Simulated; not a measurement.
ZnSnN₂:
Space group R-3m, hexagonal axes (No. 166); a = b = 3.164 Å, c = 15.406 Å, α = β = 90.00°, γ = 120.00°

| atom | site | symmetry | x | y | z |
|---|---|---|---|---|---|
| Zn | 3a | -3m | 0.0000 | 0.0000 | 0.0000 |
| Sn | 3b | -3m | 0.0000 | 0.0000 | 0.5000 |
| N | 6c | 3m | 0.0000 | 0.0000 | 0.2472 |
(The calculation used a cell of 4 atoms; values per cell refer to that cell.)

Relaxed with PBEsol.

**Question.** Give the optical modes at the zone centre with their infrared activity from DFPT, the unnamed program at the PBEsol level (PAW).

**Answer.** Transverse frequencies, without the LO–TO term; a row sums one degenerate level.

```tsv
ω (cm⁻¹)	degeneracy	IR ((D/Å)²/amu)	activity	symmetry
65	2	10.78	IR	Eu
196	1	17.91	IR	A2u
252	2	0.00	IR-inactive	Eg
294	2	85.97	IR	Eu
387	1	20.78	IR	A2u
548	1	0.00	IR-inactive	A1g
```

The start of the workflow was typed in or built on a structure type; neither database checked (COD, Materials Project) lists it. Whether it is the stable phase at ambient conditions was not checked. The cell was relaxed with PBEsol under the symmetry of its start. At this level the phase is mechanically unstable. Its formation energy is positive at this level, so the cell may be metastable or incomplete. Spin–orbit coupling is left out wherever it is not named.

Potentials: the earlier of the program's two PAW sets. The files were generated under PBE; for other functionals the program regenerates the frozen cores, and for LDA and PBEsol the local potential too.
